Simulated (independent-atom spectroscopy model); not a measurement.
Simulated survey. Each area is atoms × Dirac-Hartree-Slater cross section × dipole angular factor (unpolarised light) × TPP-2M mean free path, with flat transmission and tabulated elemental binding energies, so there are no chemical shifts. The TPP-2M gap parameter is set to 0, which shortens the paths if the solid is an insulator. At this photon energy non-dipole terms are ignored and TPP-2M is extrapolated. Listed are full shells bound by more than 14 eV, with kinetic energy above 150 eV and area above 1 % of the strongest (a doublet is listed only if both partners pass the cuts on binding and kinetic energy, and then whole if its stronger partner passes 1 %); Auger lines and the 2s levels of N, O and F are left out, and shallow levels are bands in real solids. Conditions: photon energy 5414.7 eV, 54.7° between source and analyser; density 3.719 g/cm³.

Problem. Which composition gives this spectrum?

| binding energy (eV) | relative intensity |
| --- | --- |
| 32.6 | 3.8 |
| 58.7 | 6.3 |
| 88.6 | 1.2 |
| 453.8 | 19.5 |
| 460.2 | 10.3 |
| 532.0 | 29.9 |
| 560.9 | 42.5 |
| 1303.0 | 16.5 |
| 4966.0 | 100.0 |

In this model the signal per atom, relative to the largest, is 1.00 for the peak at 4966.0, 0.660 for the peak at 1303.0, 0.149 for the peak at 532.0.

A. Mg₂Ti₃O₈
B. MgTi₄O₈
C. Mg₂TiO₄
D. MgTi₈O₁₆

Solution. B. Assignments: 32.6 Ti 3p, 58.7 Ti 3s, 88.6 Mg 2s, 453.8 Ti 2p3/2, 460.2 Ti 2p1/2, 532.0 O 1s, 560.9 Ti 2s, 1303.0 Mg 1s, 4966.0 Ti 1s. Intensity over signal per atom gives Ti 100.0/1.00 ≈ 100, Mg 16.5/0.660 ≈ 25, O 29.9/0.149 ≈ 200, in the ratio 4 : 1 : 8.
